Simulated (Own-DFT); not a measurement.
# PBE against PBEsol on the same cells

These are calculations, not measurements. They come from Own-DFT, an in-house plane-wave density functional program, since retired, whose code no person has reviewed. Each row is one single-point run on a periodic cell that was not relaxed, without spin or spin-orbit coupling.

Known limits, some of them of some rows only: not probed for a lower state with spin; forces on such cells failed a check on a denser k mesh; forces on such cells moved up to 12 meV/angstrom on a denser k mesh; forces on such cells passed a denser k mesh, each cell not checked; stress not checked against mesh or cutoff.

Each cell was run twice at the same cutoff, k mesh and smearing, with PBE and with PBEsol, on PseudoDojo norm-conserving files made for PBE. Atoms were moved at random from their sites; u is the rms move along one axis. Files made for PBEsol would give a somewhat different change.

```
                                                             cell  atoms  volume (Å³/atom)  u (Å)  cutoff (hartree)  P with PBE (GPa)  P with PBEsol (GPa)  change (GPa)
              D0_22 TiAl3 with two Al on a Ti site each (Al32Ti8)     40             15.63  0.028                42              2.89                 1.20         -1.69
              D0_22 TiAl3 with two Al on a Ti site each (Al32Ti8)     40             15.63  0.088                42              4.98                 3.29         -1.69
              D0_22 TiAl3 with two Al on a Ti site each (Al32Ti8)     40             15.63  0.031                42              2.92                 1.22         -1.69
                    diamond-structure SiGe in clusters (Ge16Si48)     64             20.66  0.029                42              2.46                 0.67         -1.79
                    diamond-structure SiGe in clusters (Ge16Si48)     64             20.66  0.061                42              3.08                 1.28         -1.80
                    diamond-structure SiGe in clusters (Ge16Si48)     64             20.66  0.062                42              3.09                    ?             ?
     diamond-structure SiGe with randomly placed atoms (Ge32Si32)     64             21.31  0.028                42              2.82                 0.53         -2.29
     diamond-structure SiGe with randomly placed atoms (Ge32Si32)     64             21.31  0.061                42              3.33                 1.03         -2.30
     diamond-structure SiGe with randomly placed atoms (Ge32Si32)     64             21.31  0.031                42              2.84                 0.55         -2.29
diamond-structure SiGeSn with randomly placed atoms (Ge40Si16Sn8)     64             22.07  0.048                49              9.40                 6.51         -2.89
diamond-structure SiGeSn with randomly placed atoms (Ge40Si16Sn8)     64             24.15  0.051                49              2.05                -0.40         -2.45
diamond-structure SiGeSn with randomly placed atoms (Ge40Si16Sn8)     64             24.39  0.051                49              1.11                -1.28         -2.39
```

## Worked reading

Mean change of pressure by composition, in GPa: Ge5Si2Sn, -2.57; GeSi, -2.29; GeSi3, -1.79; Al4Ti, -1.69. At a fixed cell PBEsol gives the lower pressure, because it favours a smaller volume than PBE. Here the change varies more between materials than between cells of one material.

## Withheld value

Question: what PBEsol pressure should the Ge16Si48 cell with the blank give?

Adding the mean change of the cells with its composition, -1.79 GPa, to 3.09 gives 1.3 GPa. The calculation gave 1.30 GPa.
